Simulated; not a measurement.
**Computed properties of VPbO$_{3}$**

VPbO₃:
```xyz
10
Lattice="-2.6905 2.6905 5.0055 2.6905 -2.6905 5.0055 2.6905 2.6905 -5.0055" Properties=species:S:1:pos:R:3 pbc="T T T"
Pb     0.0000     2.6905     4.9170
V      0.0000     0.0000     2.8197
O      0.0000     0.0000     1.1716
O      1.3453    -1.3453     3.4416
O      1.3453     1.3453    -1.5639
Pb     2.6905     0.0000     4.9170
V      0.0000     0.0000     7.8252
O      0.0000     0.0000     6.1771
O     -1.3453     1.3453     3.4416
O      1.3453     1.3453     3.4416
```
The run is spin-polarised; directions of the spins, atom by atom: 0 ↑ 0 0 0 0 ↓ 0 0 0.

Space group P4mm (No. 99); conventional cell a = b = 3.805 Å, c = 5.006 Å, α = β = γ = 90.00°.

Method: PBE in a plane-wave PAW code. The cell and atoms are relaxed at this level. Other levels are named where they apply.

**Cell and energy**

```yaml
volume_per_atom: 14.49 Å³
density: 7.01 g/cm³
Formation energy from the elements (no fitted shifts): -1.86 eV/atom
```

**Electronic structure**

```yaml
band_gap: 0.51 eV (indirect)
valence_band_maximum: at P
conduction_band_minimum: at Γ
smallest_direct_gap_on_the_standard_path: 0.71 eV
```

**Magnetism**

```yaml
magnetic_order: antiferromagnetic
net_moment: 0.00 μB per atom
```

**Mechanics**

```yaml
Bulk modulus (Birch–Murnaghan fit): 36.9 GPa
Pressure derivative B′: 6.0
```

The measured cell (COD 4004042, doi:10.1021/cm048387i; 300 K, pressure taken as ambient) has 13.53 Å³ per atom; the computed volume differs by 7.1 %, which includes thermal expansion and zero-point motion, and at this size may mean another phase or pressure.

The workflow started from an entry of the Crystallography Open Database (COD, 300 K). Whether it is the stable phase at ambient conditions was not checked. Symmetry was held in the PBE relaxation, as lowered by the spin order; whether a distortion lowers the energy is not shown. The final state is antiferromagnetic, chosen from 4 collinear starts compared on coarse meshes (ties went to the first, and starts can fall back to one state), not a proven ground state. No Hubbard U is applied. A crystal of weakly bound layers computed without a dispersion correction: the cell and the soft elastic constants depend strongly on that. Point labels and valley counts follow the cell and symmetry of the run, lower than the named group. The references are the lowest solids computed at this level, not always the standard phases (solids in place of the gases). Spin–orbit coupling is left out wherever it is not named.

Potentials: the later of the program's two PAW sets.
